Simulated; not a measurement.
A geometry of AlFe away from equilibrium: step 7 of the relaxation of a relaxed AlFe cell squeezed uniformly to 70 % of its volume. Method: PBE (plane waves to 420 eV, PAW, scalar-relativistic). Γ-centred k-mesh 13×13×13 on the run's cell (coarser than for final values), Fermi–Dirac smearing 0.05 eV.

```
AlFe
1.0
    2.84575     0.00000     0.00000
    0.00000     2.84575     0.00000
    0.00000     0.00000     2.84575
Al Fe
1 1
Direct
  0.00000   0.00000   0.00000
  0.50000   0.50000   0.50000
```
Spin-polarised start, with parallel moments on Fe.

Q: Which atoms carry the largest force, and which way does it point?

A: No atom: all forces are below 0.005 eV/Å; only the cell is out of equilibrium.

Q: What is the pressure?

A: +5.7 GPa, compression positive.

Q: How much energy per atom can still be gained by relaxing?

A: 0.01 eV/atom; the path ends in Pm-3m (No. 221) (CsCl type).

Spin state reached: ferromagnetic (net 0.35 μB/atom), from parallel starting moments; other spin orders were not run from this start.

The run could not lose the symmetry of its start.

All atoms sit on sites fixed by symmetry, so only the cell could relax.
